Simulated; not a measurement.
## O: computed property card

O:
```yaml
crystal:
  lattice:
    - [4.37003, 0.00000, 0.00000]
    - [0.00000, 3.44344, 0.00000]
    - [-2.03719, 0.00000, 3.89968]
  atoms:
    - { symbol: O, position: [0.08142, 0.00000, 0.92072] }
    - { symbol: O, position: [0.91858, 0.00000, 0.07928] }
    - { symbol: O, position: [0.58140, 0.50000, 0.42071] }
    - { symbol: O, position: [0.41860, 0.50000, 0.57929] }
```
The run is spin-polarised; directions of the spins, atom by atom: ↑ ↑ ↓ ↓.

Space group C2/m (No. 12), α-O2; conventional cell a = 4.5442 Å, b = 3.4434 Å, c = 4.3700 Å, α = 90.00°, β = 120.89°, γ = 90.00°.

Method: DFT-r²SCAN+D4 with PAW potentials. Geometry: relaxed at this level of theory. Other levels are named where they apply.

Cell and energy:

- Volume per atom = 14.67 Å³
- Density = 1.81 g/cm³

Electronic structure:

- Band gap = 2.63 eV (smallest direct gap 2.66 eV)
- Valence-band maximum = at Γ
- Conduction-band minimum = at E (k = 0.500, 0.500, 0.500 in fractions of the reciprocal vectors)

Magnetism:

- Magnetic order: antiferromagnetic
- Net moment: 0.00 μB per atom

The r²SCAN+D4 relaxation kept the symmetry of its start, as lowered by the spin order. Spin order of the final state: antiferromagnetic, chosen from 5 collinear starts compared on coarse meshes (ties went to the first, and starts can fall back to one state), not a proven ground state. Textbook magnetic order: antiferromagnetic. The substance is a gas or liquid at ambient conditions; this is its low-temperature solid. Other orbital occupations within this spin state were not tried. No Hubbard U is applied. Point labels and valley counts follow the cell and symmetry of the run, lower than the named group.

Potentials: the later of the program's two PAW sets.
